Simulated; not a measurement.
ZrO2:
```yaml
crystal:
  lattice:
    - [5.28732, 0.00000, 0.00000]
    - [0.00000, 5.07261, 0.00000]
    - [0.00000, 0.00000, 5.09796]
  atoms:
    - { symbol: Zr, position: [0.03059, 0.26640, 0.24884] }
    - { symbol: Zr, position: [0.96941, 0.73360, 0.74884] }
    - { symbol: Zr, position: [0.53059, 0.73360, 0.24884] }
    - { symbol: Zr, position: [0.46941, 0.26640, 0.74884] }
    - { symbol: O, position: [0.36585, 0.06764, 0.10713] }
    - { symbol: O, position: [0.63415, 0.93236, 0.60713] }
    - { symbol: O, position: [0.86585, 0.93236, 0.10713] }
    - { symbol: O, position: [0.13415, 0.06764, 0.60713] }
    - { symbol: O, position: [0.22914, 0.53627, 0.00003] }
    - { symbol: O, position: [0.77086, 0.46373, 0.50003] }
    - { symbol: O, position: [0.72914, 0.46373, 0.00003] }
    - { symbol: O, position: [0.27086, 0.53627, 0.50003] }
```

Relaxed with r²SCAN. Special points in fractions of this cell's reciprocal vectors: Γ (0.000, 0.000, 0.000); X (0.500, 0.000, 0.000); S (0.500, 0.500, 0.000); Y (0.000, 0.500, 0.000); Z (0.000, 0.000, 0.500); U (0.500, 0.000, 0.500); R (0.500, 0.500, 0.500); T (0.000, 0.500, 0.500).

Question: List the band energies nearest the valence-band maximum at these points for the unnamed program at the r²SCAN level (PAW).

Answer: In eV from the valence-band maximum; about four levels below and three above (degenerate sets whole), none deeper than 8.9 eV; points with the same levels are listed once.

```tsv
k	below	above
Γ	-0.76 -0.27 -0.12 0.00	4.93 4.95 5.15
X	-0.66 -0.66 -0.42 -0.42	5.08 5.08 5.42 5.42
S	-0.70 -0.70 -0.46 -0.46	4.73 4.73 4.97 4.97
Y	-0.73 -0.39 -0.18 -0.12	4.41 4.83 4.93
Z	-0.37 -0.37 -0.26 -0.26	4.56 4.56 5.10 5.10
U	-0.69 -0.69 -0.69 -0.69	5.03 5.03 5.03 5.03
R	-0.83 -0.83 -0.83 -0.83	4.62 4.62 4.62 4.62
T	-0.92 -0.92 -0.37 -0.37	4.50 4.50 4.79 4.79
```

Space group Pca2_1. Symmetry was held in the r²SCAN relaxation. The run is not spin-polarised. Scalar-relativistic: spin–orbit coupling is off unless named, which matters more the heavier the elements.

Potentials: the later of the program's two PAW sets.
